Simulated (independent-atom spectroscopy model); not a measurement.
# Ion backscattering of Te₄Mo₃

Material: Te₄Mo₃, density 7.592 g/cm³ (from a cell in the Crystallography Open Database). Simulated ion backscattering from a thin film (Rutherford cross sections with L'Ecuyer screening, mean atomic weights, no energy loss or resonances); ideal resolution, and atoms about as light as the ion give no peak.

Conditions: 0.2 MeV ¹H ions, scattering angle 160°.

| energy (keV) | assignment | relative intensity | kinematic factor | cross section (b/sr) |
| --- | --- | --- | --- | --- |
| 192.0 | Mo | 49.5 | 0.9601 | 58.6 |
| 194.0 | Te | 100.0 | 0.9698 | 88.7 |

Problem. How do the shares of the listed intensity compare with the atomic fractions?

Solution. Te: 66.9 % of the intensity, 57.1 % of the atoms; Mo: 33.1 % of the intensity, 42.9 % of the atoms. The Rutherford cross section grows roughly as Z².
